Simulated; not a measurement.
GaN:
```
GaN
1.0
    0.00000     2.13408     2.13408
    2.13408     0.00000     2.13408
    2.13408     2.13408     0.00000
Ga N
1 1
Direct
  0.00000   0.00000   0.00000
  0.50000   0.50000   0.50000
```

The unnamed program at the PBE level (PAW) gives a gap of 0.41 eV without spin–orbit coupling, maximum on the K–Γ line, 53 % of the way from K, minimum at X.

Q: What happens when spin–orbit coupling is switched on?

A: The gap is nearly the same, to 0.41 eV; maximum on the K–Γ line, 53 % of the way from K, minimum at X.

Q: Give the electron effective mass with spin–orbit coupling.

A: 0.17, 0.17, 0.45 mₑ (principal values).

Q: Give the Z2 indices of the occupied bands with spin–orbit coupling.

A: 0;(000).

Space group Fm-3m (rock salt). This is a known high-pressure phase of the composition, computed here at zero pressure and temperature. The cell was relaxed with PBE under the symmetry of its start; phonons on a q-mesh show no instability.

Potentials: the later of the program's two PAW sets.
